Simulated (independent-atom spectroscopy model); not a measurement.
Gd₃Ga₂: electron backscattering and penetration

Material: Gd₃Ga₂, density 7.797 g/cm³ (from a DFT-relaxed cell). Monte Carlo simulation with 6000 electron tracks, free-atom Dirac elastic cross sections and the Joy-Luo stopping power; no straggling, secondaries or channelling.

Beam tilt 0° from the normal.

```tsv
beam (keV)	backscatter coefficient	mean exit energy / beam energy	depth holding 99 % of tracks (nm)	median deposition depth (nm)	radius holding 90 % of exits (nm)
3	0.40	0.72	73	21	34
10	0.40	0.74	420	120	220
25	0.41	0.75	1800	530	930
```

Run: 0.97 s of CPU time on 1 thread of Intel(R) Xeon(R) Processor @ 2.60GHz (shared host), peak memory 0.87 GiB.
